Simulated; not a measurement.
Relaxed candidate structures of Ir:

A. Pm-3n (No. 223), cP8; a = b = c = 4.8908 Å, α = β = γ = 90.00°; Ir 6c (0.000, 0.500, 0.250); Ir 2a (0.000, 0.000, 0.000)

B. I4₁/amd, origin choice 1 (No. 141), tI4, AFLOW prototype A_tI4_141_a (A5, as in Sn); a = 4.8038 Å, b = 4.8038 Å, c = 2.7174 Å, α = 90.00°, β = 90.00°, γ = 90.00°; Ir 4a (0.000, 0.000, 0.000)

C. P6₃/mmc (No. 194), hP2, hcp (Mg type); a = 2.719 Å, b = 2.719 Å, c = 4.408 Å, α = 90.00°, β = 90.00°, γ = 120.00°; Ir 2c (0.333, 0.667, 0.250)

D. I4/mmm (No. 139), tI4; a = b = 2.6977 Å, c = 8.5255 Å, α = β = γ = 90.00°; Ir 4e (0.000, 0.000, 0.14)

E. I-43d (No. 220), cI16, AFLOW prototype A_cI16_220_c (as in Li); a = b = c = 6.1273 Å, α = β = γ = 90.00°; Ir 16c (0.214, 0.214, 0.214)

Task: Rank these by energy per atom (lowest first), as PBEsol (plane waves to 420 eV, PAW, scalar-relativistic) gives it.

Result: C (reference), E (+0.12 eV/atom), D (+0.35 eV/atom), A (+0.48 eV/atom), B (+0.68 eV/atom)

The lowest structure calculated, Fm-3m, cF4, fcc (Cu type), is not among these; it lies 0.08 eV/atom below the lowest of them. Probably no minimum, since a slightly shaken restart fell lower: I4₁/amd, tI4, AFLOW prototype A_tI4_141_a (A5, as in Sn) (by 0.75 eV/atom, to Fm-3m). Each run could gain symmetry but not lose that of its start, so entries can be saddle points. All of these are generated cells (placed on structure types, drawn at random, substituted or restacked) that were not matched to a known phase here. Static energies at zero pressure. Each cell has its own k-point mesh; energy differences are given only to the digits this allows. No spin polarisation in the result.
